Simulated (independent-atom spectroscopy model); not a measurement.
Simulated ion backscattering from a thin film (Rutherford cross sections with L'Ecuyer screening, mean atomic weights, no energy loss or resonances); ideal resolution, and atoms about as light as the ion give no peak. Conditions: 3 MeV ⁷Li ions, scattering angle 170°.

Problem. Which composition gives this spectrum?

```csv
energy (keV),relative intensity
2308,21.1
2372,100.0
```

In this model the signal per atom, relative to the largest, is 0.846 for the peak at 2308, 1.00 for the peak at 2372.

A. SnPd₃
B. SnPd₂
C. Sn₄Pd
D. Sn₂Pd

Solution. C. Assignments: 2308 Pd, 2372 Sn. Intensity over signal per atom gives Pd 21.1/0.846 ≈ 25, Sn 100.0/1.00 ≈ 100, in the ratio 1 : 4.
